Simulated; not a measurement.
# How the vibrations of In2O change with volume

Level of theory: DFT PBE, scalar-relativistic, plane waves, PAW. Settings: 420 eV plane-wave cutoff, Γ-centred 12×12×4 mesh, Fermi-Dirac smearing of 0.15 eV. No spin polarisation. Phonons by linear response, acoustic sum rule imposed.

Equilibrium structure at this level:
```xyz
6
Lattice="3.4331 0.0000 0.0000 -1.7165 2.9731 0.0000 0.0000 0.0000 12.7039" Properties=species:S:1:pos:R:3 pbc="T T T"
In    0.0000    0.0000    4.8616
In    0.0000    0.0000    7.8423
In    1.7165    0.9910    1.4741
In    0.0000    1.9821   11.2298
O     1.7165    0.9910    3.9013
O     0.0000    1.9821    8.8026
```

The cell was built by swapping an element in a database structure (itself possibly hypothetical) and relaxing; it need not be the stable form of this composition. In a metal, frequencies depend on the k mesh and the smearing, soft modes most. A semilocal functional can close a gap that the real compound has.

Cells at 0.98 and 1.02 times the equilibrium volume were relaxed in shape and atoms as far as symmetry leaves them free; γ = −d ln ν / d ln V, modes matched by rank.

Question: Give the optical frequencies at Γ (cm⁻¹) at the three volumes and the mode Grüneisen parameters.

Answer:
```
0.98 V    V  1.02 V      γ  degeneracy
    26   26      25   0.91           2
    38   38      38  -0.43           2
    46   47      47  -0.66           2
    84   80      75   2.86           1
   102   97      92   2.51           1
   126  120     114   2.50           1
   302  292     283   1.66           1
   318  311     305   1.05           1
   337  333     329   0.61           2
   339  335     331   0.63           2
```

Question: What pressures hold the two strained cells, and what bulk modulus follows?

Answer: 0.89 GPa at 0.98 V and -0.79 GPa at 1.02 V, so B = −dP/d ln V ≈ 42 GPa.

Wall time of the runs, where recorded: PBE cell relaxation (6 atoms), 51 s on 2 threads of Intel Xeon Platinum 8488C (Sapphire Rapids); PBE fixed-volume relaxation (2 runs, 6 atoms), 98 s to 1.9 min each on 2 threads of Intel Xeon Platinum 8259CL (Skylake/Cascade Lake); PBE phonon run (3 runs), 6.2 to 7 min each on 2 threads of Intel Xeon Platinum 8259CL (Skylake/Cascade Lake). The times give a sense of scale, and aren't a controlled comparison. The hosts were shared, and the program was a development build.
